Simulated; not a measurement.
## From formation energies to a reaction energy: LaF4

The calculation used an electronic-structure code, DFT PBE, scalar-relativistic, plane waves, PAW. Settings: cutoff 420 eV, Γ-centred meshes spaced at most about 0.3 Å⁻¹, and about 0.25 Å⁻¹ or finer for metals (2π included), Gaussian smearing. No spin polarisation.

Energies over the elements count from the elements' standard structures at the same level (F₂ as a molecule), with no fitted energy shifts.

All energies are static (0 K, no zero-point motion). Weakly bound directions are ill-defined at this level, which has no dispersion term (LaF4 P6/mmm). In LaF4 P6/mmm an odd number of electrons in the primitive cell allows no gap without spin; a larger cell or a magnetic state could open one. A magnetic state wasn't ruled out in cells without spin, among them LaF4 P6/mmm.

A trial structure of LaF4 (reached from: random cell; relaxed: space group P6/mmm (No. 191), a = 4.044 Å, c = 6.571 Å) has a formation energy of -2.885 eV/atom. At its composition the lowest mixture among the elements and 2 reference phases computed alike (others may be missing) consists of these:

```
       phase             source  ΔE_f (eV/atom)
    F2 (gas)            element           0.000
LaF3 (P-3c1)  Materials Project          -4.139
```

Question: Write the balanced decomposition and find its energy per atom, per formula unit and per mole of formula units.

Answer: Balancing La and F gives 2 LaF4 → F2 + 2 LaF3. The left side holds 10 atoms, and the products take 2/10 (F2) and 8/10 (LaF3) of them. The mixture therefore lies at 2/10 × (0.000) + 8/10 × (-4.139) = -3.311 eV/atom. The reaction energy is -3.311 − (-2.885) = -0.426 eV/atom. Times 5 atoms that is -2.130 eV per LaF4, and times 96.485 it is -206 kJ per mole of LaF4. Decomposition is downhill, so the trial structure is unstable against this mixture. Entropy of the gas would favour the products further at finite temperature.
